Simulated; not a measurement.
Simulated powder pattern, neutron, λ = 1.5401 Å (kinematic, ideal powder, no thermal factors, coherent scattering alone; the 30 strongest lines at most, above 1 %, up to 2θ = 90°):

| 2θ (°) | d (Å) | I/Imax (%) |
|---|---|---|
| 31.09 | 2.873 | 2.8 |
| 44.55 | 2.032 | 100 |
| 55.32 | 1.659 | 1.4 |
| 64.83 | 1.437 | 27 |
| 73.64 | 1.285 | 2.7 |
| 82.07 | 1.173 | 82 |

The pattern belongs to a structure relaxed with plane-wave PAW PBEsol.

Task: Pick the material that matches.
A. AgW, CsCl type
B. AlRh, CsCl type
C. GaNi, CsCl type
D. BP, CsCl type

Result: C, GaNi, CsCl type

Task: Give the lattice parameters.

Result: a = 2.873 Å.

Space group Pm-3m (CsCl type). A made-up cell: these elements were put on the sites of a structure type; the Crystallography Open Database files this formula in space group No. 221, but the cells were not matched. Its standing as an ambient phase is unchecked. Symmetry was held in the PBEsol relaxation; of distortions, only those at the zone centre were tested. The workflow began spin-polarised and lost its moments.

Potentials: the earlier of the program's two PAW sets. The files were generated under PBE; for other functionals the program regenerates the frozen cores, and for LDA and PBEsol the local potential too.
